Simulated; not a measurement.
Data:

VBi2Te4:
```
VBi2Te4
1.0
    2.13473     1.23248    13.37685
   -2.13473     1.23248    13.37685
    0.00000    -2.46497    13.37685
V Bi Te
1 2 4
Cartesian
  0.00000   0.00000   0.00000
  0.00000   0.00000  23.19874
  0.00000   0.00000  16.93182
  0.00000   0.00000  34.81313
  0.00000   0.00000   5.31742
  0.00000   0.00000  28.15266
  0.00000   0.00000  11.97790
```
The run is spin-polarised; directions of the spins, atom by atom: ↑ 0 0 0 0 0 0.

This is the PBE+D3(BJ)-relaxed structure.

Q: All from plane-wave PAW PBE+D3(BJ), unless another level is named. Give the electronic character.

A: no gap, with almost no states at the Fermi level (zero-gap or semimetallic).

Q: Give the formation energy from the elements (no fitted shifts).

A: -0.16 eV/atom.

Space group R-3m. The start of the workflow was typed in or built on a structure type; neither database checked (COD, Materials Project) lists it. Whether it is the stable phase at ambient conditions was not checked. The cell was relaxed with PBE+D3(BJ) under the symmetry of its start; its stability against distortions is not shown here. Magnetic state: ferromagnetic, the only order run, not a proven ground state. The cell computed holds one magnetic atom, so no antiferromagnetic order was within reach. No Hubbard U is applied. The references are the lowest solids computed at this level, not always the standard phases. Scalar-relativistic: spin–orbit coupling is off unless named, which matters more the heavier the elements.

Potentials: the earlier of the program's two PAW sets.
